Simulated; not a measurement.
TaN$_{4}$Si$_{2}$:
```yaml
crystal:
  lattice:
    - [2.96705, 0.00000, 0.00000]
    - [-1.48353, 2.56954, 0.00000]
    - [0.00000, 0.00000, 40.00000]
  atoms:
    - { symbol: N, position: [0.33333, 0.66667, 0.41251] }
    - { symbol: Si, position: [0.66667, 0.33333, 0.42476] }
    - { symbol: N, position: [0.66667, 0.33333, 0.46853] }
    - { symbol: Ta, position: [0.00000, 0.00000, 0.50000] }
    - { symbol: N, position: [0.66667, 0.33333, 0.53147] }
    - { symbol: Si, position: [0.66667, 0.33333, 0.57524] }
    - { symbol: N, position: [0.33333, 0.66667, 0.58749] }
```
The layer is periodic in x and y and isolated along z.

Relaxed with PBE.

Task: Tabulate the total density of states from PBE (plane waves, PAW).

Result: States/eV per cell of 7 atoms, means over 0.25 eV bins, energy of the bin centre from the Fermi level.

| E (eV) | total |
|---|---|
| -7.85 | 1.70 |
| -7.60 | 0.71 |
| -7.35 | 0.81 |
| -7.10 | 1.63 |
| -6.85 | 3.30 |
| -6.60 | 1.85 |
| -6.35 | 1.25 |
| -6.10 | 1.87 |
| -5.85 | 3.12 |
| -5.60 | 3.49 |
| -5.35 | 7.02 |
| -5.10 | 5.52 |
| -4.85 | 4.44 |
| -4.60 | 3.59 |
| -4.35 | 4.73 |
| -4.10 | 2.47 |
| -3.85 | 2.14 |
| -3.60 | 1.18 |
| -3.35 | 2.25 |
| -3.10 | 3.26 |
| -2.85 | 4.46 |
| -2.60 | 5.87 |
| -2.35 | 4.47 |
| -2.10 | 4.33 |
| -1.85 | 7.17 |
| -1.60 | 1.86 |
| -1.35 | 0.00 |
| -1.10 | 0.00 |
| -0.85 | 0.00 |
| -0.60 | 0.00 |
| -0.35 | 0.59 |
| -0.10 | 3.62 |
| 0.15 | 1.49 |
| 0.40 | 0.98 |
| 0.65 | 0.71 |
| 0.90 | 0.35 |
| 1.15 | 0.25 |
| 1.40 | 0.00 |
| 1.65 | 0.00 |
| 1.90 | 0.00 |
| 2.15 | 0.00 |
| 2.40 | 0.00 |
| 2.65 | 0.17 |
| 2.90 | 0.43 |
| 3.15 | 0.64 |
| 3.40 | 1.67 |
| 3.65 | 2.22 |
| 3.90 | 3.60 |
| 4.15 | 4.25 |
| 4.40 | 2.83 |
| 4.65 | 3.25 |

Space group P-6m2 (MA2Z4 (prismatic core, outer Z over the empty site)-type). The layer was typed in or built on a layer type; whether it exists free-standing was not checked. The PBE relaxation kept the symmetry of its start; its stability against distortions is not shown here. The workflow began spin-polarised and lost its moments. The result is non-magnetic. The cell computed holds only one Ta atom, so no antiferromagnetic order was within reach. Scalar-relativistic: spin–orbit coupling is off unless named, which matters more the heavier the elements.

Potentials: the later of the program's two PAW sets.
